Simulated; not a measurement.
Stress against strain in Li

```
CELL_PARAMETERS angstrom
-1.75000 1.75000 1.75000
1.75000 -1.75000 1.75000
1.75000 1.75000 -1.75000
ATOMIC_POSITIONS crystal
Li 0.00000 0.00000 0.00000
```

The cell is a measured one (Crystallography Open Database entry 9011628); the temperature and pressure of the measurement aren't taken into account, and nothing was relaxed.

Computed with DFT, LDA, all-electron LAPW, scalar-relativistic.

Sampling and basis: a Γ-centred 13×13×13 k mesh, Fermi–Dirac smearing of 0.05 eV, basis error target 0.25 meV/atom, no spin polarisation.

The strain is applied along the Cartesian axes of the cell as listed (the other components stay zero). Fractional coordinates are held (clamped ions).

σ is the change of stress from the unstrained cell, whose pressure is -1.49 GPa (positive in compression); in σ tension is positive, so slopes are stress–strain coefficients at that pressure. In a metal the k mesh adds noise.

Only quantities that a quadratic follows smoothly over the whole series are listed; rougher ones are left out.

| εxx = εyy | σzz (GPa) | σxx (GPa) |
| --- | --- | --- |
| -0.0200 | -0.39 | -0.45 |
| -0.0100 | -0.18 | -0.21 |
| 0.0000 | 0.00 | 0.00 |
| 0.0200 | 0.31 | 0.38 |

(1) Fit the series and read off the stiffness at zero strain.

(2) One run, at εxx = εyy = 0.0100, is withheld. Predict its row.

## Answers

(1) Least-squares fits y = p0 + p1 x + p2 x² to the rows give σzz (GPa): p1 = 17.5, p2 = -100; σxx (GPa): p1 = 20.7, p2 = -93. So 2 C12 = 17 GPa and C11 + C12 = 21 GPa.

(2) The fits give 0.17, 0.20; the run gave 0.16, 0.20.

Run times: 5 timed runs behind this took 1.9 to 3.2 s of wall time each (median 2.8 s), on one thread of Arm Neoverse V1 or Intel Xeon Platinum 8488C (Sapphire Rapids). Launch command: `dft run input.yaml --threads 1 --pin off --max-ram 3072MiB --backend cpu --events-out ev --progress --plain --runs-dir out`. The hosts were shared with other jobs. The program was a development build.
